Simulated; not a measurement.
Ti3C2Cl2:
```
CELL_PARAMETERS angstrom
      3.18944     0.00000     0.00000
     -1.59472     2.76214     0.00000
      0.00000     0.00000    42.00000
ATOMIC_POSITIONS crystal
  Cl 0.00000 0.00000 0.40480
  Ti 0.33333 0.66667 0.44545
  C  0.66667 0.33333 0.46989
  Ti 0.00000 0.00000 0.50000
  C  0.33333 0.66667 0.53011
  Ti 0.66667 0.33333 0.55455
  Cl 0.00000 0.00000 0.59520
```
The layer is periodic in x and y and isolated along z.

Relaxed with PBE.

All from the unnamed program at the PBE level (PAW), unless another level is named. Give the dynamical stability at Γ.

no clearly imaginary mode.

Next, the highest zone-centre frequency?

640 cm⁻¹.

Space group P-3m1 (M3X2T2 MXene-type). The layer was typed in or built on a layer type; whether it exists free-standing was not checked. Symmetry was held in the PBE relaxation. The run is not spin-polarised. Without spin polarisation and U, an open-shell compound can come out a false metal. As this level gives no gap, phonon frequencies hold no LO–TO term and depend on the k-mesh and smearing (Fermi–Dirac, 0.1 eV here).

Potentials: the later of the program's two PAW sets.
